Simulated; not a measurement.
Monolayer YB (hexagonal MBene M2B2-type, P6/mmm in the vacuum cell, 4 atoms) under equal strain ε along x and y, atoms relaxed, the unnamed program at the r²SCAN+D4 level (PAW). Strained cells keep size and symmetry, so buckling is not allowed; words on stability below refer to the unstrained layer.

```csv
ε (%),tension xx (N/m)
-4,-8.84
-2,-4.08
0,0.00
2,?
4,6.42
```

Fit the shown tensions and predict the withheld one.

A parabola gives σ = 0.02 + 190.6ε + (-765)ε² N/m, whose slope estimates C11 + C12. At ε = 0.02 that is 3.53 N/m. The run itself gave 3.49 N/m.

The layer was typed in or built on a layer type; whether it exists free-standing was not checked. The r²SCAN+D4 relaxation kept the symmetry of its start; whether a distortion lowers the energy is not shown. No spin polarisation was allowed.

Potentials: the later of the program's two PAW sets.
